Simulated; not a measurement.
## Convex hull of Cr–Ge

Method: DFT PBE, scalar-relativistic, plane waves, PAW. All cells share a 420 eV cutoff and Γ-centred k meshes spaced at most 0.3 Å⁻¹ (0.19 for metals, 2π included).

The zero of energy is the lowest elemental structures computed at the same level; no fitted shifts are applied.

These are static lattice energies at zero pressure. The comparison covers the computed candidates alone. The k mesh leaves about 4 meV/atom of noise in metals.

| phase | x(Ge) | lowest structure | tried | V (Å³/atom) | ΔE_f (eV/atom) | above hull (eV/atom) | gap on mesh (eV) | net m per atom / largest site m (μB) |
| --- | --- | --- | --- | --- | --- | --- | --- | --- |
| Cr3Ge | 0.250 | Pm-3n (No. 223) | 3 | 12.0 | -0.109 | 0.000 | 0.00 | - |
| Cr5Ge3 | 0.375 | I4/mcm (No. 140) | 1 | 12.7 | 0.026 | 0.117 | 0.00 | - |
| CrGe | 0.500 | P2_13 (No. 198) | 1 | 13.6 | 0.022 | 0.095 | 0.00 | 0.46 / 0.91 |
| CrGe3 | 0.750 | Pm-3m (No. 221) | 1 | 17.5 | 0.337 | 0.374 | 0.00 | 0.91 / 3.51 |

On the hull: Cr3Ge. The deepest is Cr3Ge at -0.109 eV/atom.

CrGe would gain 95 meV/atom by parting into 33 % Ge + 67 % Cr3Ge (shares of atoms). CrGe3 would gain 374 meV/atom by parting into 67 % Ge + 33 % Cr3Ge (shares of atoms). Cr5Ge3 would gain 117 meV/atom by parting into 17 % Ge + 83 % Cr3Ge (shares of atoms).

Cost: 8 of the runs behind this (PBE cell relaxation; inputs of 2 to 16 atoms) took 10 s to 4.9 min of wall time each (median 77 s), on 1 to 4 threads of various Arm Neoverse and Intel Xeon processors (where recorded). Some hosts were shared, so the times are rough. The program was a development build.
